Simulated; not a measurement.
Here is the system:

VO$_{2}$:
```cif
data_O4V2
_chemical_formula_sum 'V2 O4'
_space_group_name_H-M_alt 'P 1'
_space_group_IT_number 1
_cell_length_a 4.54111
_cell_length_b 4.54111
_cell_length_c 2.83159
_cell_angle_alpha 90.000
_cell_angle_beta 90.000
_cell_angle_gamma 90.000
loop_
_space_group_symop_operation_xyz
  'x, y, z'
loop_
_atom_site_label
_atom_site_type_symbol
_atom_site_fract_x
_atom_site_fract_y
_atom_site_fract_z
_atom_site_occupancy
V1 V 0.00000 0.00000 0.00000 1
V2 V 0.50000 0.50000 0.50000 1
O1 O 0.30027 0.30027 0.00000 1
O2 O 0.69973 0.69973 0.00000 1
O3 O 0.19973 0.80027 0.50000 1
O4 O 0.80027 0.19973 0.50000 1
```
The run is spin-polarised.

This is the r²SCAN-relaxed structure.

Problem. All from plane-wave PAW r²SCAN, unless another level is named. Predict the magnetic order.

Solution. ferromagnetic.

Problem. Next, the Bader charges?

Solution. V +2.20, O -1.10 e.

Space group P4_2/mnm (rutile). This is a known high-temperature phase of the composition, computed here at zero pressure and temperature. The r²SCAN relaxation kept the symmetry of its start; its stability against distortions is not shown here. The final state is ferromagnetic, chosen from 5 collinear starts compared on coarse meshes (ties went to the first, and starts can fall back to one state), not a proven ground state. Other orbital occupations within this spin state were not tried. No Hubbard U is applied.

Potentials: the earlier of the program's two PAW sets.
